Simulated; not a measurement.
One hypothetical structure of WSe2, not its known layered phase. Calculation: r2SCAN (plane waves to 500 eV, PAW, scalar-relativistic).

```
CELL_PARAMETERS angstrom
      4.27103     0.00000     0.00000
     -2.13551     3.69882     0.00000
      0.00000     0.00000     7.94279
ATOMIC_POSITIONS crystal
  W  0.33333 0.66667 0.25000
  W  0.66667 0.33333 0.75000
  Se 0.00000 0.00000 0.00000
  Se 0.00000 0.00000 0.50000
  Se 0.33333 0.66667 0.75000
  Se 0.66667 0.33333 0.25000
```

Problem. Determine the symmetry and give the standard cell with its independent sites.

Solution. Space group P6₃/mmc (No. 194); a = b = 4.271 Å, c = 7.943 Å, α = β = 90.00°, γ = 120.00°

| atom | site | symmetry | x | y | z |
|---|---|---|---|---|---|
| W | 2c | -6m2 | 0.3333 | 0.6667 | 0.2500 |
| Se | 2a | -3m. | 0.0000 | 0.0000 | 0.0000 |
| Se | 2d | -6m2 | 0.6667 | 0.3333 | 0.2500 |

Problem. Give the shortest distances between elements (the closest pairs, up to four, under 3.6 Å).

Solution. Se–W 2.47 Å; Se–Se 3.17 Å.

The volume per atom comes out as 20.91 Å³ and the density comes out as 9.05 g/cm³. The band gap is zero (metallic) and the density of states at the Fermi level comes out as about 0.59 states/eV/atom (0.05 eV Fermi–Dirac broadening, 13×13×6 k-mesh). The magnetic moment is net 0.63 μB/atom, ferromagnetic.

Spin state reached: ferromagnetic (net 0.63 μB/atom); other spin orders were not run from this start.

The run could not lose the symmetry of its start.

All atoms sit on sites fixed by symmetry, so only the cell could relax.

The first start was generated by placing the elements on the sites of a structure type. The known 2H phase of WSe2 has the same space group, P6₃/mmc (No. 194), but other sites: it is layered, with W in trigonal prisms of Se, and is a non-magnetic semiconductor. The metallic, ferromagnetic state here belongs to the hypothetical cell only.
